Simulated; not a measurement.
A starting guess for Nb3Sn:

```
CELL_PARAMETERS angstrom
      0.00000     3.54915     3.54915
      3.54915     0.00000     3.54915
      3.54915     3.54915     0.00000
ATOMIC_POSITIONS crystal
  Sn 0.00000 0.00000 0.00000
  Nb 0.50000 0.50000 0.50000
  Nb 0.25000 0.25000 0.25000
  Nb 0.75000 0.75000 0.75000
```

Q: What pressure does PBE (plane waves, PAW) find here?

A: -18.9 GPa.

Q: Cell and atoms are relaxed under the start's symmetry. What changes?

A: The volume shrinks by 15.6 % and the energy changes by -239 meV/atom; space group Fm-3m. Structure at the end of this first relaxation, on a coarse k-mesh:
```
CELL_PARAMETERS angstrom
      0.00000     3.35420     3.35420
      3.35420     0.00000     3.35420
      3.35420     3.35420     0.00000
ATOMIC_POSITIONS crystal
  Sn 0.00000 0.00000 0.00000
  Nb 0.50000 0.50000 0.50000
  Nb 0.25000 0.25000 0.25000
  Nb 0.75000 0.75000 0.75000
```

A made-up cell: these elements were put on the sites of a structure type; neither database checked (COD, Materials Project) lists it. It is not the phase usual at ambient conditions (space group No. 223). The cell was relaxed with PBE under the symmetry of its start; its stability against distortions is not shown here. The run is not spin-polarised. Scalar-relativistic: spin–orbit coupling is off unless named, which matters more the heavier the elements.

Potentials: the later of the program's two PAW sets.
